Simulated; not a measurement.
CuPt:
```xyz
2
Lattice="1.3417 0.7747 4.1907 -1.3417 0.7747 4.1907 0.0000 -1.5493 4.1907" Properties=species:S:1:pos:R:3 pbc="T T T"
Cu     0.0000     0.0000     0.0000
Pt     0.0000     0.0000     6.2861
```

Relaxed with LDA. Special points in fractions of this cell's reciprocal vectors: Γ (0.000, 0.000, 0.000); T (0.500, 0.500, 0.500); H2 (0.811, 0.189, 0.500); H0 (0.500, -0.189, 0.189); L (0.500, 0.000, 0.000); S0 (0.345, -0.345, 0.000); S2 (0.655, 0.000, 0.345); F (0.500, 0.000, 0.500).

**Question.** List the band energies nearest the Fermi level at these points for plane-wave PAW LDA.

**Answer.** In eV from the Fermi level; about four levels below and three above (degenerate sets whole), none deeper than 8.9 eV; … stands for higher levels left out; points with the same levels are listed once.

```json
[
 {"k": "Γ", "below": "-1.86 -1.86 -0.34 -0.34 -0.25", "above": "…"},
 {"k": "T", "below": "-2.04 -2.04 -1.09 -1.09", "above": "…"},
 {"k": "H2", "below": "-2.02 -1.90 -1.27 -0.57", "above": "3.78 4.40 …"},
 {"k": "L", "below": "-2.82 -2.28 -2.03 -1.48", "above": "0.55 0.96 3.54"},
 {"k": "S0", "below": "-2.06 -1.80 -1.33 -0.66", "above": "3.90 4.17 …"},
 {"k": "F", "below": "-1.15 -0.82 -0.48 -0.16", "above": "0.59 1.76 …"}
]
```

Space group R-3m. The first step of the workflow began from a Materials Project structure, measured or hypothetical; the Crystallography Open Database copy checked does not list it. With Cu and Pt taken as one species the cell has the higher symmetry Fm-3m, so it may be an ordered model of a mixed-site phase. Its standing as an ambient phase is unchecked. Symmetry was held in the LDA relaxation; of distortions, only those at the zone centre were tested. No spin polarisation was allowed. Scalar-relativistic: spin–orbit coupling is off unless named, which matters more the heavier the elements.

Potentials: the later of the program's two PAW sets.
